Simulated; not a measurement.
The relaxed structure here is a generated cell of Hf2Ge: the first start was made by a random draw of sites in a space group, and the end was not matched to a known phase here, so it may be hypothetical.

A relaxed structure of Hf2Ge. Space group P2/m (No. 10). All values below come from r2SCAN (plane waves to 500 eV, PAW, scalar-relativistic).

```xyz
9
Lattice="5.2349 0.0000 0.0000 0.0000 6.4228 0.0000 -1.2841 0.0000 5.7628" Properties=species:S:1:pos:R:3 pbc="T T T"
Ge     0.0000     3.2114     0.0000
Ge    -0.6421     1.9800     2.8814
Ge    -0.6421     4.4429     2.8814
Hf     4.2046     0.0000     1.0520
Hf    -0.2538     0.0000     4.7108
Hf     2.2583     4.7958     4.3804
Hf     1.6925     4.7958     1.3824
Hf     1.6925     1.6270     1.3824
Hf     2.2583     1.6270     4.3804
```

```json
{
 "volume_per_atom": "21.53 Å³",
 "band_gap": "no gap (metallic)",
 "Density of states at the Fermi level": "about 0.71 states/eV/atom (0.05 eV Fermi–Dirac broadening, 9×7×8 k-mesh)",
 "shortest_distances": "Ge–Ge 2.46 Å; Ge–Hf 2.70 Å; Hf–Hf 2.95 Å",
 "k-mesh": "9×7×8"
}
```

Band energies at high-symmetry points (eV from the Fermi level; labels of this space group; no spin-orbit coupling), from −5 eV up to 4.7 eV:

| point | energies |
|---|---|
| Γ | -3.71 -3.30 -3.29 -2.98 -2.13 -2.01 -1.66 -1.55 -1.33 -1.31 -1.01 -0.27 -0.06 0.07 0.35 0.89 1.09 1.19 1.38 1.71 2.39 2.51 2.93 3.24 3.40 3.78 3.96 4.13 4.57 |
| Z | -4.67 -3.93 -3.48 -3.31 -2.92 -2.75 -2.47 -2.42 -2.37 -1.71 -1.56 -0.94 -0.86 -0.17 -0.04 0.14 0.30 0.86 1.12 1.21 1.47 1.79 2.17 2.41 2.53 2.57 2.64 2.87 3.78 3.87 3.95 3.99 4.27 |
| D | -3.16 -3.16 -3.07 -2.95 -2.76 -2.24 -2.12 -1.57 -1.55 -1.43 -0.87 -0.73 -0.54 -0.37 -0.07 0.40 0.66 0.96 1.07 1.44 1.58 1.80 2.17 2.48 2.53 3.23 3.40 3.64 3.75 3.89 3.92 4.16 |
| B | -4.53 -4.44 -4.18 -4.01 -3.74 -2.19 -2.17 -1.94 -1.76 -1.48 -1.02 -0.75 -0.71 -0.67 -0.02 0.41 0.47 0.76 0.86 1.01 1.71 2.05 2.08 2.52 2.69 2.91 3.19 3.24 3.47 3.54 3.98 4.05 4.33 |
| A | -4.98 -4.93 -4.20 -4.19 -3.34 -2.28 -1.80 -1.68 -1.62 -1.57 -1.56 -1.27 -1.26 -0.96 -0.47 0.41 0.48 0.55 1.36 1.44 1.51 2.04 2.27 2.50 2.53 2.96 3.06 3.39 3.56 3.71 4.40 4.60 |
| E | -4.85 -4.41 -3.99 -3.74 -3.25 -3.24 -2.01 -1.56 -1.41 -0.92 -0.85 -0.78 -0.52 -0.47 -0.36 -0.24 0.09 0.39 0.81 0.91 0.99 1.25 1.69 2.05 2.08 2.74 3.09 3.10 3.31 3.67 3.85 4.28 |
| C2 | -4.69 -4.13 -3.49 -2.86 -2.58 -2.37 -2.32 -1.61 -1.39 -1.05 -0.93 -0.81 -0.56 -0.25 -0.07 0.75 0.76 1.19 1.30 1.50 1.62 1.80 2.09 2.11 2.58 2.91 3.39 3.53 3.74 4.00 4.13 4.65 |
| Y2 | -4.80 -4.58 -3.64 -3.47 -2.69 -2.55 -1.93 -1.56 -1.49 -1.22 -1.07 -0.46 -0.24 0.16 0.26 0.54 0.59 0.93 1.47 1.49 2.06 2.47 2.52 2.69 2.79 3.26 3.27 3.38 3.94 4.20 4.31 4.38 |

The run was not spin-polarised, so magnetic order was not tested.

The run could not lose the symmetry of its start: the end is stationary, and may be a saddle point rather than a minimum.
